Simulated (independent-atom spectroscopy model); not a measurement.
# X-ray reflectivity of TiO₂ / BaTiO₃ / Si

Model calculation of the specular X-ray reflectivity by Parratt recursion with Névot-Croce roughness and Henke factors; no beam divergence or background; θ is the grazing angle of incidence, not 2θ. Photon energy 8047.8 eV; layers from the top.

```tsv
layer	density (g/cm³)	thickness (nm)	roughness of its top (nm)
TiO₂	3.84	2.95	0.23
BaTiO₃	5.53	23.4	0.77
Si	2.33	substrate	0.14
```

| θ (°) | log₁₀ R |
| --- | --- |
| 0.09 | -0.02 |
| 0.13 | -0.03 |
| 0.17 | -0.04 |
| 0.21 | -0.06 |
| 0.25 | -0.09 |
| 0.29 | -0.17 |
| 0.33 | -0.48 |
| 0.37 | -1.21 |
| 0.41 | -1.14 |
| 0.45 | -1.82 |
| 0.49 | -2.05 |
| 0.53 | -1.82 |
| 0.57 | -2.29 |
| 0.61 | -3.21 |
| 0.65 | -2.44 |
| 0.69 | -2.50 |
| 0.73 | -3.38 |
| 0.77 | -3.32 |
| 0.81 | -2.81 |
| 0.85 | -3.04 |
| 0.89 | -4.36 |
| 0.93 | -3.40 |
| 0.97 | -3.08 |
| 1.01 | -3.37 |
| 1.05 | -4.58 |
| 1.09 | -3.55 |
| 1.13 | -3.28 |
| 1.17 | -3.56 |
| 1.21 | -4.58 |
| 1.25 | -3.77 |
| 1.29 | -3.48 |
| 1.33 | -3.71 |
| 1.37 | -4.62 |
| 1.41 | -4.04 |
| 1.45 | -3.69 |
| 1.49 | -3.85 |
| 1.53 | -4.68 |
| 1.57 | -4.37 |
| 1.61 | -3.91 |
| 1.65 | -4.01 |

The reflectivity stays below one half from 0.33° on. Away from its ends the grid shows 9 minima deeper than 0.02 in log₁₀ R, and log₁₀ R is -4.0 at 1.65°.
